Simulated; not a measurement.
Input file for the program:

Input:
```yaml
crystal:
  lattice:
    - [0.0, 4.2198964747, 4.2198964747]
    - [4.2198964747, 0.0, 4.2198964747]
    - [4.2198964747, 4.2198964747, 0.0]
  atoms:
    - { symbol: Ca, position: [0.0, 0.0, 0.0] }
    - { symbol: Ca, position: [0.25, 0.25, 0.25] }
kpoints:
  mp_grid: { grid: [9, 9, 9] }
  band_path:
    path:
      - [[0.0, 0.0, 0.0], [0.5, 0.0, 0.5], [0.625, 0.25, 0.625]]  # Γ-X-U
      - [[0.375, 0.375, 0.75], [0.0, 0.0, 0.0], [0.5, 0.5, 0.5], [0.5, 0.25, 0.75], [0.5, 0.0, 0.5]]  # K-Γ-L-W-X
    npoints: 18
basis: { xc_grid: 2 }
hamiltonian:
  xc: pbesol
  pseudopotentials: { kind: paw }
scf:
  n_extra_bands: 8
  convergence: { dr2_threshold: 0.0000000001 }
  occupations: { method: gaussian, width: 0.1 }
checkpoint: { write: metal.run }
output:
  forces: true
  stress: true
  eigenvalues: true
  cutoff_correction: 700 eV
  dos:
    e_range: [-15.0, 12.0]
    de: 0.05
    nscf_kmesh: { grid: [13, 13, 13] }
    projected: { site_lists: { cell: [Ca] } }
```

Output (shortened):

```
Pseudopotential: Ca, paw, valence charge 10
Functional definition: PBEsol
Crystal: 2 atoms, lattice volume = 150.292 Å³
Basis set: ecut = 420 eV, 2891 PW (Γ), exchange–correlation on 80×80×80 points (8 copies of the dense FFT grid, shifted against one another)
Bands: 18, of which v1, the nominal top of the filled ones, is band 10 counted from 1 (9 counted from 0)
Symmetry: 48 space group operations
Space group: Fd-3m (ITA 227), of the structure as read, at distance tolerance 5.3e-5 Å
k-points: 35 of 729
SCF iter   1: F=—  HF=-3585.264363 eV  |F-HF|=—  |Δ(HF+E_count)|=         —  Δρ=3.41e-3  dr2=6.54e-2  ethr=1.77e-3  ⟨swp⟩=8.1  Hψ=4279  notcnv=0
preconditioner: auto → LDOS
SCF iter   2: F=—  HF=-3585.251506 eV  |F-HF|=—  |Δ(HF+E_count)|=   1.29e-2  Δρ=1.34e-3  dr2=5.24e-3  ethr=3.27e-4  ⟨swp⟩=3.0  Hψ=1306  notcnv=0  defer=53
preconditioner: auto → Kerker (q_TF=auto, 1.949 Å⁻¹)
SCF iter   3: F=—  HF=-3585.250866 eV  |F-HF|=—  |Δ(HF+E_count)|=   6.40e-4  Δρ=5.14e-4  dr2=1.50e-3  ethr=2.62e-5  ⟨swp⟩=1.6  Hψ=730  notcnv=0  defer=53
SCF iter   4: F=—  HF=-3585.250916 eV  |F-HF|=—  |Δ(HF+E_count)|=   5.04e-5  Δρ=1.67e-4  dr2=8.46e-5  ethr=7.48e-6  ⟨swp⟩=1.7  Hψ=612  notcnv=0  defer=53
SCF iter   5: F=—  HF=-3585.250982 eV  |F-HF|=—  |Δ(HF+E_count)|=   6.63e-5  Δρ=3.79e-5  dr2=3.25e-6  ethr=4.23e-7  ⟨swp⟩=2.0  Hψ=645  notcnv=0  defer=53
SCF iter   6: F=—  HF=-3585.250988 eV  |F-HF|=—  |Δ(HF+E_count)|=   5.39e-6  Δρ=5.25e-6  dr2=4.62e-8  ethr=1.63e-8  ⟨swp⟩=2.0  Hψ=664  notcnv=0  defer=53
SCF iter   7: F=—  HF=-3585.250987 eV  |F-HF|=—  |Δ(HF+E_count)|=   1.32e-6  Δρ=1.05e-6  dr2=1.56e-9  ethr=2.31e-10  ⟨swp⟩=2.0  Hψ=677  notcnv=0  defer=53
SCF iter   8: F=-3585.250987 eV  HF=-3585.250987 eV  |F-HF|=9.78e-11  |Δ(HF+E_count)|=   2.85e-9  Δρ=1.70e-7  dr2=5.58e-11  ethr=1.00e-12  ⟨swp⟩=10.0  Hψ=2980  notcnv=0
SCF 1 converged in 8 iterations: F = -3585.250987 eV  dr2 = 5.58e-11
NSCF: frozen V_eff on 110 k-points
NSCF: frozen V_eff on 84 k-points
SCF converged after 8 iterations
Free energy (F): -3585.250987 eV
Harris-Foulkes:  -3585.250987 eV  (|F-HF|=9.78e-11)
Internal energy: -3585.233707 eV  (E = F + TS)
E sigma→0 (E₀):  -3585.242347 eV
Entropy (-TS):   -0.017280 eV (-8.640 meV/atom)
Estimated correction to a cutoff of 700 eV: -0.000166 eV
Fermi energy:    1.675742 eV
--- Per-component energies (eV) ---
  E_band       = -431.218355
  E_kinetic    = 546.219851
  E_local      = -2161.847130  (includes V_loc(G=0)·N_el)
  E_nonlocal   = 129.598700
  E_hartree    = 758.371135
  E_xc         = -265.448085
  E_vxc        = -332.393370  (∫ρ·V_xc dr)
  E_paw        = -1673.291288  (= ΣΔE_a)
  E_vpaw       = -129.538612  (= ΣTr[D̂ρ^β])
  E_aug_tail   = -0.000011  (compensation charges beyond the density's cutoff)
  E_ewald      = -919.074467
  E_core_change = 0.237589  (= ΣΔE_core)
  E_smearing   = -0.017280  (= −TS)
  E_closure    = 0.000000  (closes the sum)
  Σ components = -3585.250987   (vs F -3585.250987, Δ=0.00e0)
  [band-id]    e_kinetic+e_local+e_nonlocal+2·e_hartree+e_vxc+e_vpaw+e_augmentation_tail = -431.218302   (vs E_band -431.218355, Δ=5.34e-5)
--- Forces (eV/Å), atoms counted from 1 ---
  atom   1  Ca     0.00000000     0.00000000     0.00000000
  atom   2  Ca     0.00000000     0.00000000     0.00000000
  max |Σ_I F_I| component: 2.78e-17 eV/Å
--- Stress (GPa, compression-positive) ---
        0.003233       0.000000       0.000000
        0.000000       0.003233       0.000000
        0.000000       0.000000       0.003233
  P = ⅓ Tr σ = 0.0032 GPa (0.032 kbar)
--- Band table (eV; the first three rows and the last of 35) ---
  k-point 0: bands = ["-41.3061", "-41.2848", "-22.3712", "-22.3712", "-22.3712", "-22.2983", "-22.2983", "-22.2983", "-1.3921", "2.3042", "2.3042", "2.3042", "2.5193", "2.5193", "3.1045", "3.1045", "3.1045", "4.4862"]
  k-point 1: bands = ["-41.3056", "-41.2852", "-22.3720", "-22.3720", "-22.3707", "-22.2989", "-22.2975", "-22.2975", "-1.3114", "2.2336", "2.2988", "2.2988", "2.5449", "2.5449", "2.9520", "3.1091", "3.1091", "4.4758"]
  k-point 2: bands = ["-41.3043", "-41.2866", "-22.3741", "-22.3741", "-22.3695", "-22.3004", "-22.2954", "-22.2954", "-1.0751", "1.9592", "2.3005", "2.3005", "2.5775", "2.5775", "2.6509", "3.1520", "3.1520", "4.4345"]
  k-point 34: bands = ["-41.2969", "-41.2940", "-22.3853", "-22.3837", "-22.3415", "-22.3289", "-22.2861", "-22.2847", "0.4468", "0.9621", "1.5712", "1.7220", "2.5236", "2.5364", "2.8291", "3.0737", "3.8030", "3.8677"]
```

Cost: very roughly 21 core-seconds on shared cores.

The start of the workflow was typed in or built on a structure type; neither database checked (COD, Materials Project) lists it. It is not the phase usual at ambient conditions (space group No. 225). The cell was relaxed with PBEsol under the symmetry of its start. At this level the phase is mechanically unstable.

Potentials: the later of the program's two PAW sets.

The program is a plane-wave DFT code.
